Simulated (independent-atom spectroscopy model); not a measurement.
Model calculation of the refractive index n = 1 − δ + i β from Henke atomic scattering factors, independent atoms; the tables cover 30 eV to 30 keV.

The intended calculation: GdGe₄Rh₆, density 10.403 g/cm³, photon energy 6930.3 eV.

Q: This was typed. What does the program do?

```yaml
formula: Gd6Ge4Rh
density: 10.403   # g/cm3
photon_energy: 6930.3   # eV
```

A: It runs and returns δ = 3.324e-05, β = 2.402e-06. The atom counts were typed in reverse order, Gd₆Ge₄Rh for GdGe₄Rh₆. The sound input gives δ = 3.799e-05 and β = 3.153e-06.
